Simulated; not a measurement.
Li:
```xyz
3
Lattice="1.4780 0.8533 7.2377 -1.4780 0.8533 7.2377 0.0000 -1.7066 7.2377" Properties=species:S:1:pos:R:3 pbc="T T T"
Li     0.0000     0.0000    16.8877
Li     0.0000     0.0000     4.8256
Li     0.0000     0.0000     0.0000
```

Relaxed with PBE+D3(BJ). Special points in fractions of this cell's reciprocal vectors: Γ (0.000, 0.000, 0.000); T (0.500, 0.500, 0.500); H2 (0.824, 0.176, 0.500); H0 (0.500, -0.176, 0.176); L (0.500, 0.000, 0.000); S0 (0.338, -0.338, 0.000); S2 (0.662, 0.000, 0.338); F (0.500, 0.000, 0.500).

Task: List the band energies nearest the Fermi level at these points for DFT-PBE+D3(BJ) with PAW potentials.

Result: In eV from the Fermi level; about four levels below and three above (degenerate sets whole), none deeper than 8.9 eV; points with the same levels are listed once.

| k | below | above |
|---|---|---|
| Γ | -3.70 -1.66 -1.66 | 6.17 6.17 13.80 13.80 |
| T | -3.18 -3.18 -0.05 | 3.28 11.31 11.32 |
| H2 | – | 1.57 1.92 2.31 |
| L | -0.09 | 0.91 1.10 4.09 |
| S0 | – | 1.57 2.07 2.31 |
| F | – | 0.24 0.31 1.29 |

Space group R-3m (9R (Sm type)). The workflow started from a Materials Project entry (that database holds measured and hypothetical structures alike); the Crystallography Open Database files this formula in space group No. 166, but the cells were not matched. It is not the phase usual at ambient conditions (space group No. 229). The cell was relaxed with PBE+D3(BJ) under the symmetry of its start; its stability against distortions is not shown here. The pairwise dispersion correction was not fitted to metals.

Potentials: the later of the program's two PAW sets.
